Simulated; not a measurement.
ZrMo2:
```yaml
crystal:
  lattice:
    - [0.00000, 3.80554, 3.80554]
    - [3.80554, 0.00000, 3.80554]
    - [3.80554, 3.80554, 0.00000]
  atoms:
    - { symbol: Zr, position: [0.75000, 0.75000, 0.75000] }
    - { symbol: Zr, position: [0.50000, 0.50000, 0.50000] }
    - { symbol: Mo, position: [0.12500, 0.62500, 0.12500] }
    - { symbol: Mo, position: [0.12500, 0.12500, 0.12500] }
    - { symbol: Mo, position: [0.62500, 0.12500, 0.12500] }
    - { symbol: Mo, position: [0.12500, 0.12500, 0.62500] }
```

Relaxed with PBE. Special points in fractions of this cell's reciprocal vectors: Γ (0.000, 0.000, 0.000); X (0.500, 0.000, 0.500); U (0.625, 0.250, 0.625); K (0.375, 0.375, 0.750); L (0.500, 0.500, 0.500); W (0.500, 0.250, 0.750).

**Question.** List the band energies nearest the Fermi level at these points for plane-wave PAW PBE.

**Answer.** In eV from the Fermi level; about four levels below and three above (degenerate sets whole), none deeper than 8.9 eV; points with the same levels are listed once.

```json
[
 {"k": "Γ", "below": "-2.36 -2.36 -0.52 -0.52", "above": "0.37 0.37 0.37"},
 {"k": "X", "below": "-0.97 -0.97 -0.47 -0.47", "above": "1.41 1.41 1.71 1.71"},
 {"k": "U", "below": "-1.18 -0.77 -0.48 -0.29", "above": "0.33 0.76 0.77"},
 {"k": "L", "below": "-1.24 -1.24 -0.88 -0.88 -0.76", "above": "1.37 1.37 1.47 1.47"},
 {"k": "W", "below": "-0.75 -0.75 -0.21 -0.21", "above": "0.71 0.71 2.26 2.26"}
]
```

Space group Fd-3m (cubic Laves (MgCu2 type)). The first step of the workflow began from a Materials Project structure, measured or hypothetical; the Crystallography Open Database files this formula in space group No. 227, but the cells were not matched. Its standing as an ambient phase is unchecked. The PBE relaxation kept the symmetry of its start; whether a distortion lowers the energy is not shown. The run is not spin-polarised. Scalar-relativistic: spin–orbit coupling is off unless named, which matters more the heavier the elements.

Potentials: the later of the program's two PAW sets.
